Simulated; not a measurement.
ZrSe₂:
```yaml
crystal:
  lattice:
    - [1.85249, 1.06953, 7.24831]
    - [-1.85249, 1.06953, 7.24831]
    - [0.00000, -2.13907, 7.24831]
  atoms:
    - { symbol: Zr, position: [0.99998, 0.99998, 0.99998] }
    - { symbol: Se, position: [0.25570, 0.25570, 0.25570] }
    - { symbol: Se, position: [0.41102, 0.41102, 0.41102] }
```

Relaxed with PBE. Special points in fractions of this cell's reciprocal vectors: Γ (0.000, 0.000, 0.000); T (0.500, 0.500, 0.500); H2 (0.819, 0.181, 0.500); H0 (0.500, -0.181, 0.181); L (0.500, 0.000, 0.000); S0 (0.341, -0.341, 0.000); S2 (0.659, 0.000, 0.341); F (0.500, 0.000, 0.500).

### Question
List the band energies nearest the valence-band maximum at these points for plane-wave PAW PBE.

### Answer
In eV from the valence-band maximum; about four levels below and three above (degenerate sets whole), none deeper than 8.9 eV; points with the same levels are listed once.

```json
[
 {"k": "Γ", "below": "-1.48 -1.48 -0.60 -0.60 -0.09", "above": "1.52 3.24 3.24"},
 {"k": "T", "below": "-1.49 -1.49 -1.19 -0.58 -0.58", "above": "1.95 3.26 3.26"},
 {"k": "H2", "below": "-2.71 -2.56 -1.82 -0.91", "above": "1.18 2.52 4.10"},
 {"k": "L", "below": "-2.77 -1.89 -0.67 -0.61", "above": "0.53 3.24 3.54"},
 {"k": "S0", "below": "-2.75 -2.56 -1.81 -0.92", "above": "1.20 2.50 4.10"},
 {"k": "F", "below": "-2.63 -1.85 -0.86 -0.74", "above": "0.56 3.22 3.56"}
]
```

Space group R3m. The cell is a constructed one: a structure type filled with these elements; neither database checked (COD, Materials Project) lists it. COD files the formula under space group No. 164, so this cell is another polymorph or a model. Its standing as an ambient phase is unchecked. The PBE relaxation kept the symmetry of its start; its stability against distortions is not shown here. No spin polarisation was allowed. A crystal of weakly bound layers computed without a dispersion correction: the cell and the soft elastic constants depend strongly on that. Spin–orbit coupling is left out wherever it is not named.

Potentials: the later of the program's two PAW sets.
